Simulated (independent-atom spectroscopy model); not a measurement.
**Data sheet for TbSF from an independent-atom model**

Density 7.025 g/cm³ (from a cell in the Crystallography Open Database); formula mass 210 g/mol; mass fractions Tb 75.7 %, S 15.3 %, F 9.0 %.

**Ion backscattering.** Simulated ion backscattering from a thin film (Rutherford cross sections with L'Ecuyer screening, mean atomic weights, no energy loss or resonances); ideal resolution, and atoms about as light as the ion give no peak.

Conditions: 3 MeV ⁷Li ions, scattering angle 170°.

```tsv
energy (keV)	assignment	relative intensity	kinematic factor	cross section (b/sr)
644	F	1.5	0.2146	0.0797
1241	S	5.6	0.4135	0.305
2517	Tb	100.0	0.8392	5.46
```

**Neutron scattering length density.** Computed from tabulated neutron scattering lengths and cross sections; absorption goes as the wavelength, and magnetic scattering is left out.

Wavelength 1.54 Å.

```
Scattering length density                                : 3.19 × 10⁻⁶ Å⁻²
Critical q                                               : 0.0127 Å⁻¹
Absorption coefficient                                   : 0.413 cm⁻¹
Incoherent coefficient                                   : 0.000238 cm⁻¹
N × coherent cross section (no crystal structure)        : 0.239 cm⁻¹
1/e length, absorption and incoherent                    : 24.2 mm
X-ray scattering length density at Cu Kα (rₑNΣf₁, Henke) : 46.1 × 10⁻⁶ Å⁻²
```
